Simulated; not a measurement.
**AlCN: competing structures**

Computed with DFT PBE, scalar-relativistic, plane waves, PAW. All cells share a 420 eV cutoff and Γ-centred k meshes spaced at most about 0.3 Å⁻¹ (about 0.25 or finer for metals, 2π included). No spin polarisation.

The zero of energy is the elements' standard structures at the same level (N₂ as a molecule); no fitted shifts are applied.

All energies are static (0 K, no zero-point motion). Larger cells and other orderings weren't all tried, so the list isn't exhaustive. For metals, differences of a few meV/atom aren't resolved. Weakly bound directions are ill-defined at this level, which has no dispersion term (P4/nmm at 11.9 Å³/atom), and this can change margins and order among such cells. The reference form of C is held partly by dispersion forces, which this level lacks.

Invented guesses were relaxed alike, and ends that match in structure were merged. ΔE counts from the first row. Coordination counts N atoms around Al and C (those within 1.25 times the shortest such distance or 1.15 times the sum of covalent radii; a plus sign parts nearer from farther groups; the shortest distance is added where it is long for a bond). The ends were matched against large subsets of the Crystallography Open Database and the Materials Project, so a missing match doesn't prove that a structure is unreported.

```csv
#,reached from,type and space group,atoms,Å³/atom,coordination,ΔE (meV/atom),gap on mesh (eV),in databases
1,"a relaxed cell, shaken at random and relaxed again",Pmn2_1 (No. 31),6,11.7,"Al 1+1, C 1",0,0.00,no match
2,RbCaAs type (P4/nmm),P4/nmm (No. 129),6,9.2,"Al 4 from 2.3 Å, C 1",47,0.00,no match
3,BaBrF type (P4/nmm),P4/nmm (No. 129),6,11.9,"Al 4+1, C 4+8 from 4.2 Å",238,0.00,no match
4,SrAlGa type (P-6m2),P-6m2 (No. 187),3,10.2,"Al 6 from 2.5 Å, C 6 from 2.5 Å",1530,0.00,no match
5,SrGaSi type (P-6m2),P-6m2 (No. 187),3,8.9,"Al 6 from 2.4 Å, C 3 from 1.9 Å",1592,0.00,no match
6,MnFeGe type (P6_3/mmc),P6_3/mmc (No. 194),6,9.2,"Al 6 from 2.5 Å, C 6 from 2.5 Å",1601,0.00,no match
7,LiHPd type (P4/mmm),P4/mmm (No. 123),3,9.4,"Al 8 from 2.9 Å, C 4 from 1.8 Å",1621,0.00,no match
8,DyCoC type (P4_2/mmc),P4_2/mmc (No. 131),6,12.4,"Al 8 from 2.9 Å, C 4 from 2.3 Å",2027,0.00,no match
```

The lowest: Space group Pmn2_1 (No. 31), orthorhombic, a = 3.151 Å, b = 3.701 Å, c = 6.018 Å. Al is surrounded by 1 N at 1.88 Å, 3 C at 2.04–2.07 Å and 1 N at 2.08 Å; C has 1 N at 1.31 Å and 3 Al at 2.04–2.07 Å; N has 1 C at 1.31 Å, 1 Al at 1.88 Å and 1 Al at 2.08 Å. Its energy over the elements is +0.33 eV/atom. The separate elements lie lower, so it is unstable against them. An observed structure of this formula, if there is one, may be missing.

Space group Pmn2_1 (No. 31). a = 3.151 Å, b = 3.701 Å, c = 6.018 Å, α = 90.00°, β = 90.00°, γ = 90.00°
```json
{"atom": "Al", "site": "2a", "symmetry": "m..", "x": "0.0000", "y": "0.6491", "z": "0.6996"}
{"atom": "C", "site": "2a", "symmetry": "m..", "x": "0.0000", "y": "0.3388", "z": "0.9856"}
{"atom": "N", "site": "2a", "symmetry": "m..", "x": "0.0000", "y": "0.1206", "z": "0.8148"}
```

The second: Space group P4/nmm (No. 129), tetragonal, a = 3.809 Å, c = 3.810 Å. Around Al lie 4 C at 2.23 Å, 4 N at 2.34 Å and 4 Al at 2.69 Å; C has 1 N at 1.27 Å and 4 Al at 2.23 Å; N has 1 C at 1.27 Å and 4 Al at 2.34 Å. The shortest distance is 1.31 Å (C–N) in the first and 1.27 Å (C–N) in the second. Shaken at random and relaxed again, row 4 falls into row 1, 1.53 eV/atom lower, so it is a saddle point or a shallow minimum. Cells without such a test can be saddle points.

```
Al C N
1.0
     3.80850    0.00000    0.00000
     0.00000    3.80850    0.00000
     0.00000    0.00000    3.80997
Al C N
2 2 2
Direct
  0.50000 0.50000 0.00000
  0.00000 0.00000 0.00000
  0.50000 0.00000 0.30685
  0.00000 0.50000 0.69315
  0.00000 0.50000 0.35897
  0.50000 0.00000 0.64103
```

Some structure types and database cells were kept out of the candidates from the start, so a known form may be missing.
